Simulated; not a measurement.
**Convergence test, NiS₂**

Level of theory: DFT PBE, scalar-relativistic, plane waves, PAW.

```
Ni S
1.0
     4.07637    0.03471    0.00563
     0.04427    5.25785    0.01428
    -2.00292   -0.00372    4.91277
Ni S
2 4
Direct
  0.75577 0.82339 0.75432
  0.23310 0.34563 0.26081
  0.26393 0.95065 0.43511
  0.76511 0.21761 0.91486
  0.25337 0.72665 0.08382
  0.71926 0.44052 0.57586
```

```json
{
 "plane-wave cutoff": "420 eV",
 "occupation rule": "Gaussian smearing, 0.01 eV",
 "spin treatment": "unpolarised"
}
```

The atoms are held and the k-point mesh is swept. Energies are extrapolated to zero smearing and count from the reference run, 8×6×6. The cell was strained and its atoms displaced at random, so that forces don't vanish. The meshes are Γ-centred. Pressure is positive in compression.

Task: Tried: 1×1×1, 2×1×2, 4×2×2, 4×2×4, 4×4×4, 6×4×4, 8×6×6. From which k-point mesh on does the energy per atom stay within 100, 10 and 1 meV of the reference?

Result: 4×2×2 for 100 meV, 4×4×4 for 10 meV, 4×4×4 for 1 meV. The reference itself isn't shown to be converged. At 4×4×4, where the energy is within 10 meV, force components already agree to within 0.007 eV/Å, where the largest force is 0.781 eV/Å.

| mesh | ΔE (meV/atom) | P (GPa) | largest change of a force component (eV/Å) | gap on mesh (eV) | irreducible points |
| --- | --- | --- | --- | --- | --- |
| 1×1×1 | 30.8 | 0.76 | 3.065 | 0.817 | 1 |
| 2×1×2 | -100 | -1.09 | 0.936 | 0.289 | 4 |
| 4×2×2 | 14.1 | 0.12 | 0.169 | 0.166 | 12 |
| 4×2×4 | 10.1 | -0.01 | 0.188 | 0.159 | 20 |
| 4×4×4 | -0.36 | -0.21 | 0.007 | 0.174 | 36 |
| 6×4×4 | -0.05 | -0.20 | 0.004 | 0.174 | 52 |
| 8×6×6 | 0.00 | -0.20 | 0.000 | 0.158 | 148 |

This form isn't the usual stable structure of the compound.

Timing: 7 timed runs behind this (PBE single point; inputs of 6 atoms) needed 0.87 to 42 s of wall time each (median 5 s), on one thread (processor not recorded). The program was a development build.
